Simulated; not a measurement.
LiC in space group Immm (No. 71; Li on 4j, C on 4g) is relaxed with plane-wave PAW PBEsol. What lattice parameters of the conventional cell result?

a = 3.573 Å, b = 4.805 Å, c = 5.305 Å.

Give the free coordinates with the occupied sites.

In one choice of origin and axes:

| atom | site | symmetry | x | y | z |
|---|---|---|---|---|---|
| Li | 4j | mm2 | 0.0000 | 0.5000 | 0.2386 |
| C | 4g | m2m | 0.0000 | 0.1308 | 0.0000 |

Is it a metal or does it have a gap at this level?

A gap of 3.16 eV, indirect.

The first step of the workflow began from a Materials Project structure, measured or hypothetical; the Crystallography Open Database files this formula in space group No. 71, but the cells were not matched. Its standing as an ambient phase is unchecked. The PBEsol relaxation kept the symmetry of its start; its stability against distortions is not shown here.

Potentials: the later of the program's two PAW sets.
